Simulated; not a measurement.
Ge2BN (R3m), relaxed with LDA (plane waves, PAW): a = 3.306 Å, b = 3.306 Å, c = 16.313 Å, α = 90.00°, β = 90.00°, γ = 120.00°.

| Item | Value |
|---|---|
| ΔH_f (eV/atom) | 0.15 |

Question: The same phase is relaxed and computed with r²SCAN+D4 in the same code. What are the cell and these values now?

Answer: a = 3.3325 Å, b = 3.3325 Å, c = 16.4099 Å, α = 90.00°, β = 90.00°, γ = 120.00°.

- ΔH_f (eV/atom) = 0.26

Typed or built starts, not in the databases checked: Ge2BN, R3m (B on 3a, N on 3a, Ge on 3a, Ge on 3a). All cells were relaxed under the symmetry of their starts (and spin orders); stability against distortions was not tested throughout. Spin–orbit coupling is left out wherever it is not named.

Potentials: the earlier of the program's two PAW sets. The files were generated under PBE; for other functionals the program regenerates the frozen cores, and for LDA and PBEsol the local potential too.

The program is a plane-wave DFT code.

Formation energies count from the lowest solids of the elements computed at the same level, not from gases.
